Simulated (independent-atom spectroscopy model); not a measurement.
## Microprobe k-ratios of Rb₃LiTbV₂O₈

Material: Rb₃LiTbV₂O₈, density 4.127 g/cm³ (from a DFT-relaxed cell). Simulated microprobe data: single-scattering Monte Carlo (8000 tracks, Dirac elastic cross sections, Joy-Luo stopping), k-ratios against notional pure-element standards, absorption on the way out, no fluorescence or Coster-Kronig feeding. H to Be give no line. Absorption of lines under 1 keV comes from tables that are poor there, so their k-ratios are uncertain by tens of per cent; lines near an edge of the matrix are ill-defined too.

Beam 25 keV at normal incidence, take-off angle 40°.

```csv
line,mass share (%),k-ratio,k / mass fraction,escaping fraction,mean depth (nm)
Rb Lα,39.3,0.227,0.58,0.36,1000
Tb Lα,24.4,0.212,0.87,0.89,870
V Kα,15.6,0.142,0.91,0.85,930
O Kα,19.6,0.0380,0.19,0.06,1100
```

Run: 1.2 s of CPU time on 1 thread of Intel(R) Xeon(R) Processor @ 2.60GHz (shared host), peak memory 0.87 GiB. The time includes the standards where they had not yet been cached.
